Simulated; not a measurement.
Input, command and steps of a relaxation.

```yaml
crystal:
  lattice:
    - [4.836962, 0.0, 0.0]
    - [0.0, 4.836962, 0.0]
    - [0.0, 0.0, 4.836962]
  atoms:
    - { symbol: In, position: [0.5, 0.5, 0.0] }
    - { symbol: In, position: [0.5, 0.0, 0.5] }
    - { symbol: In, position: [0.0, 0.5, 0.5] }
    - { symbol: Sb, position: [0.0, 0.0, 0.0] }
basis:
  ecutwfc: 420
kpoints:
  mp_grid: { grid: [10, 10, 10] }
hamiltonian:
  xc: pbe
  dispersion: d3bj
scf:
  occupations: { method: gaussian, width: 0.1 }
output:
  forces: true
  stress: true
  eigenvalues: true
  write_density: true
  write_potential: true
  elf: true
  volumetric_format: npy
relax:
  adjacent_minimum: "off"
  f_tol: 0.005
  max_steps: 80
  cell: { stress_tol: 0.05 }
```

```bash
dft run input.yaml --threads 1 --pin off --max-ram 2560MiB --backend cpu --events-out ev --progress --plain --runs-dir out
```

Method: DFT PBE+D3(BJ), scalar-relativistic, plane waves, PAW.

Of 4 frames 4 are shown, positions in Å and forces in eV/Å; the SCF threshold varies from step to step. Steps run on the plane waves of an earlier cell, with a Pulay correction in the pressure. The basis is chosen afresh for the last frame, the zero of the energies, and at times for earlier ones too; energy and pressure step there, also at an unchanged geometry.

```xyz
4
Lattice="4.8370 0.0000 0.0000 0.0000 4.8370 0.0000 0.0000 0.0000 4.8370" Properties=species:S:1:pos:R:3:forces:R:3 pbc="T T T" step=1 free_energy_over_end_meV_per_atom=10.56 pressure_GPa=-2.07
In    2.4185    2.4185    0.0000    0.0000    0.0000    0.0000
In    2.4185    0.0000    2.4185    0.0000    0.0000    0.0000
In    0.0000    2.4185    2.4185    0.0000    0.0000    0.0000
Sb    0.0000    0.0000    0.0000    0.0000    0.0000    0.0000
4
Lattice="4.7499 0.0000 0.0000 0.0000 4.7499 0.0000 0.0000 0.0000 4.7499" Properties=species:S:1:pos:R:3:forces:R:3 pbc="T T T" step=2 free_energy_over_end_meV_per_atom=-0.38 pressure_GPa=-0.07
In    2.3750    2.3750    0.0000    0.0000    0.0000    0.0000
In    2.3750    0.0000    2.3750    0.0000    0.0000    0.0000
In    0.0000    2.3750    2.3750    0.0000    0.0000    0.0000
Sb    0.0000    0.0000    0.0000    0.0000    0.0000    0.0000
4
Lattice="4.7472 0.0000 0.0000 0.0000 4.7472 0.0000 0.0000 0.0000 4.7472" Properties=species:S:1:pos:R:3:forces:R:3 pbc="T T T" step=3 free_energy_over_end_meV_per_atom=-0.40 pressure_GPa=0.01
In    2.3736    2.3736    0.0000    0.0000    0.0000    0.0000
In    2.3736    0.0000    2.3736    0.0000    0.0000    0.0000
In    0.0000    2.3736    2.3736    0.0000    0.0000    0.0000
Sb    0.0000    0.0000    0.0000    0.0000    0.0000    0.0000
4
Lattice="4.7472 0.0000 0.0000 0.0000 4.7472 0.0000 0.0000 0.0000 4.7472" Properties=species:S:1:pos:R:3:forces:R:3 pbc="T T T" step=4 free_energy_over_end_meV_per_atom=0.00 pressure_GPa=0.01
In    2.3736    2.3736    0.0000    0.0000    0.0000    0.0000
In    2.3736    0.0000    2.3736    0.0000    0.0000    0.0000
In    0.0000    2.3736    2.3736    0.0000    0.0000    0.0000
Sb    0.0000    0.0000    0.0000    0.0000    0.0000    0.0000
```

The run took 110 s on 1 thread of Intel(R) Xeon(R) Processor @ 2.50GHz (Skylake/Cascade Lake), on a shared host, peak memory 0.52 GiB.